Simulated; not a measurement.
A starting guess for CdIn$_{2}$O$_{4}$:

```yaml
crystal:
  lattice:
    - [0.00000, 4.58300, 4.58300]
    - [4.58300, 0.00000, 4.58300]
    - [4.58300, 4.58300, 0.00000]
  atoms:
    - { symbol: In, position: [0.12500, 0.12500, 0.12500] }
    - { symbol: In, position: [0.62500, 0.12500, 0.12500] }
    - { symbol: In, position: [0.12500, 0.12500, 0.62500] }
    - { symbol: In, position: [0.12500, 0.62500, 0.12500] }
    - { symbol: O, position: [0.36500, 0.36500, 0.36500] }
    - { symbol: O, position: [0.34500, 0.88500, 0.88500] }
    - { symbol: O, position: [0.36500, 0.36500, 0.90500] }
    - { symbol: O, position: [0.88500, 0.34500, 0.88500] }
    - { symbol: O, position: [0.90500, 0.36500, 0.36500] }
    - { symbol: O, position: [0.88500, 0.88500, 0.88500] }
    - { symbol: O, position: [0.36500, 0.90500, 0.36500] }
    - { symbol: O, position: [0.88500, 0.88500, 0.34500] }
    - { symbol: Cd, position: [0.50000, 0.50000, 0.50000] }
    - { symbol: Cd, position: [0.75000, 0.75000, 0.75000] }
```

Problem. What pressure and largest force component does the unnamed program at the r²SCAN level (PAW) find here?

Solution. 0.6 GPa and 0.61 eV/Å.

Problem. Cell and atoms are relaxed under the start's symmetry. What changes?

Solution. The volume grows by 1.1 % and the energy changes by -15 meV/atom; space group Fd-3m. Structure at the end of this first relaxation, on a coarse k-mesh:
```yaml
crystal:
  lattice:
    - [0.00000, 4.60046, 4.60046]
    - [4.60046, 0.00000, 4.60046]
    - [4.60046, 4.60046, 0.00000]
  atoms:
    - { symbol: In, position: [0.12500, 0.12500, 0.12500] }
    - { symbol: In, position: [0.62500, 0.12500, 0.12500] }
    - { symbol: In, position: [0.12500, 0.12500, 0.62500] }
    - { symbol: In, position: [0.12500, 0.62500, 0.12500] }
    - { symbol: O, position: [0.36188, 0.36188, 0.36188] }
    - { symbol: O, position: [0.33563, 0.88812, 0.88812] }
    - { symbol: O, position: [0.36188, 0.36188, 0.91437] }
    - { symbol: O, position: [0.88812, 0.33563, 0.88812] }
    - { symbol: O, position: [0.91437, 0.36188, 0.36188] }
    - { symbol: O, position: [0.88812, 0.88812, 0.88812] }
    - { symbol: O, position: [0.36188, 0.91437, 0.36188] }
    - { symbol: O, position: [0.88812, 0.88812, 0.33563] }
    - { symbol: Cd, position: [0.50000, 0.50000, 0.50000] }
    - { symbol: Cd, position: [0.75000, 0.75000, 0.75000] }
```

Symmetry was held in the r²SCAN relaxation.

Potentials: the later of the program's two PAW sets.
